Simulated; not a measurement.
TiSeS:
Space group P3m1 (No. 156); a = b = 3.478 Å, c = 5.992 Å, α = β = 90.00°, γ = 120.00°

```json
[
 {"atom": "Ti", "site": "1b", "symmetry": "3m.", "x": "0.3333", "y": "0.6667", "z": "0.9856"},
 {"atom": "Se", "site": "1c", "symmetry": "3m.", "x": "0.6667", "y": "0.3333", "z": "0.2509"},
 {"atom": "S", "site": "1a", "symmetry": "3m.", "x": "0.0000", "y": "0.0000", "z": "0.7635"}
]
```

Relaxed with r²SCAN+D4.

Decompose the optical modes at the zone centre into irreducible representations, and say which are infrared and Raman allowed.

Point group 3m: Γ_opt = 2A1 + 2E. Infrared: A1, E. Raman: A1, E.

Assign frequencies (DFPT, plane-wave PAW r²SCAN+D4).

E 132, E 229, A1 258, A1 359 cm⁻¹.

The workflow started from a Materials Project entry (that database holds measured and hypothetical structures alike); the Crystallography Open Database copy checked does not list it. Its standing as an ambient phase is unchecked. Symmetry was held in the r²SCAN+D4 relaxation; whether a distortion lowers the energy is not shown. The run is not spin-polarised. As this level gives no gap, phonon frequencies hold no LO–TO term and depend on the k-mesh and smearing (Fermi–Dirac, 0.1 eV here).

Potentials: the later of the program's two PAW sets.
